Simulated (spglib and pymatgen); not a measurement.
Space group Fd-3m, origin choice 1 (No. 227); a = 7.7110 Å, b = 7.7110 Å, c = 7.7110 Å, α = 90.00°, β = 90.00°, γ = 90.00°

| atom | site | symmetry | x | y | z |
|---|---|---|---|---|---|
| Sr | 8a | -43m | 0.0000 | 0.0000 | 0.0000 |
| Ir | 16d | .-3m | 0.6250 | 0.6250 | 0.6250 |

Do the factor-group analysis of the Γ-point phonons.

Point group m-3m, 6 atoms in the primitive cell, 18 modes. Γ = T2g + A2u + Eu + 3T1u + T2u. Acoustic: T1u. IR active: 2T1u. Raman active: T2g. Silent: A2u + Eu + T2u. (Labels as in phonopy's character tables, standard setting.)

The structure is the DFT-relaxed one (GGA, GGA+U or r2SCAN) of Materials Project entry mp-318. Worked out with spglib and pymatgen to 0.01 Å.
